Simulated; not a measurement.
# Property card for LaAsO₄

LaAsO$_{4}$:
```
LaAsO4
1.0
    6.77676     0.00000     0.00000
    0.00000     7.23378     0.00000
   -5.00284     0.00000     6.80670
La As O
4 4 16
Direct
  0.18292   0.65449   0.28235
  0.81708   0.34551   0.71765
  0.81708   0.15449   0.21765
  0.18292   0.84551   0.78235
  0.69067   0.66324   0.30425
  0.30933   0.33676   0.69575
  0.30933   0.16324   0.19575
  0.69067   0.83676   0.80425
  0.65843   0.60859   0.48261
  0.34157   0.39141   0.51739
  0.34157   0.10859   0.01739
  0.65843   0.89141   0.98261
  0.89338   0.84032   0.38982
  0.10662   0.15968   0.61018
  0.10662   0.34032   0.11018
  0.89338   0.65968   0.88982
  0.39874   0.78579   0.61955
  0.60126   0.21421   0.38045
  0.60126   0.28579   0.88045
  0.39874   0.71421   0.11955
  0.82096   0.00193   0.75293
  0.17904   0.99807   0.24707
  0.17904   0.50193   0.74707
  0.82096   0.49807   0.25293
```

Space group P2_1/c (No. 14); conventional cell a = 6.7768 Å, b = 7.2338 Å, c = 8.4475 Å, α = γ = 90.00°, β = 126.32°.

Method: r²SCAN (plane waves, PAW). Structure relaxed to zero pressure with the same functional. Other levels are named where they apply.

**Cell and energy**

```yaml
volume_per_atom: 13.90 Å³
density: 5.53 g/cm³
```

**Electronic structure**

```yaml
band_gap: 5.14 eV (indirect)
valence_band_maximum: at Y2 (k = 0.500, 0.000, 0.000 in fractions of the reciprocal vectors)
conduction_band_minimum: at Γ
smallest_direct_gap_on_the_standard_path: 5.26 eV
```

The workflow started from a Materials Project entry (that database holds measured and hypothetical structures alike); the Crystallography Open Database copy checked does not list it. Whether it is the stable phase at ambient conditions was not checked. The cell was relaxed with r²SCAN under the symmetry of its start; its stability against distortions is not shown here. Spin–orbit coupling is left out wherever it is not named.

Potentials: the later of the program's two PAW sets.
